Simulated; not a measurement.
**Data sheet: InSb (DFT)**

InSb:
```
InSb
1.0
    4.17345     0.00000     0.00000
   -2.08673     3.61432     0.00000
    0.00000     0.00000     7.34891
In Sb
2 2
Direct
  0.00000   0.00000   0.00000
  0.00000   0.00000   0.50000
  0.33333   0.66667   0.25000
  0.66667   0.33333   0.75000
```

Space group P6_3/mmc (No. 194), NiAs type; conventional cell a = 4.173 Å, b = 4.173 Å, c = 7.349 Å, α = 90.00°, β = 90.00°, γ = 120.00°.

Method: the unnamed program at the PBEsol level (PAW). The cell and atoms are relaxed at this level. Other levels are named where they apply.

**Cell and energy**

```
Property                                                      Result
-----------------------------------------------------  -------------
Volume per atom                                             27.71 Å³
Density                                                   7.09 g/cm³
Formation energy from the elements (no fitted shifts)  0.032 eV/atom
```

**Electronic structure**

```
Item                                                                        Result
------------------------------------  --------------------------------------------
Electronic character                                             metallic (no gap)
Density of states at the Fermi level  0.53 states/eV per atom (mean over ±0.08 eV)
Gap with spin–orbit coupling                                       none (metallic)
```

**Mechanics**

```
Quantity                                                                                           Value
--------------------------------------------  ----------------------------------------------------------
Bulk modulus (Birch–Murnaghan fit)                                                              542 kbar
Pressure derivative B′                                                                               4.8
Elastic constants (relaxed ions, GPa)         C11 = 64.5, C12 = 45.3, C13 = 47.8, C33 = 84.8, C44 = 23.9
Mechanical stability                                              stable (all eigenvalues of C positive)
Hill bulk and shear moduli                                                             54.4 and 15.1 GPa
Young's modulus                                                                                 41.4 GPa
Poisson's ratio                                                                                     0.37
Debye temperature from the elastic constants                                                       162 K
```

**Phonons**

```
Quantity                                       Result
-----------------------------  ----------------------
Highest zone-centre frequency               114 cm^-1
Zone-centre stability          no imaginary mode at Γ
```

The start of the workflow was typed in or built on a structure type; neither database checked (COD, Materials Project) lists it. It is not the phase usual at ambient conditions (space group No. 216). Symmetry was held in the PBEsol relaxation. As this level gives no gap, shear constants depend on the k-mesh and smearing (Fermi–Dirac, 0.1 eV here). As this level gives no gap, phonon frequencies hold no LO–TO term and depend on the k-mesh and smearing (Fermi–Dirac, 0.1 eV here). The references are the lowest solids computed at this level, not always the standard phases. Scalar-relativistic: spin–orbit coupling is off unless named, which matters more the heavier the elements.

Potentials: the earlier of the program's two PAW sets. The files were generated under PBE; for other functionals the program regenerates the frozen cores, and for LDA and PBEsol the local potential too.
